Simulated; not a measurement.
NbAg (rock salt), relaxed with r²SCAN (plane waves, PAW): a = b = c = 5.427 Å, α = β = γ = 90.00°.

- ΔH_f (eV/atom): 1.22
- B₀ by P(V) fit (GPa): 129

The same phase is relaxed and computed with PBEsol in the same code. What are the cell and these values now?

a = b = c = 5.381 Å, α = β = γ = 90.00°.

ΔH_f (eV/atom): 1.19
B₀ by P(V) fit (GPa): 135

Typed or built starts, not in the databases checked: NbAg, rock salt. Unstable at this level: NbAg, rock salt with r²SCAN; NbAg, rock salt with PBEsol. All cells were relaxed under the symmetry of their starts (and spin orders); stability against distortions was not tested throughout. Named crystals with no word on spin ran without spin polarisation. Spin–orbit coupling is left out wherever it is not named.

Potentials: the earlier of the program's two PAW sets. The files were generated under PBE; for other functionals the program regenerates the frozen cores, and for LDA and PBEsol the local potential too.

The program is a plane-wave DFT code.

Formation energies count from the lowest solids of the elements computed at the same level, not from gases.
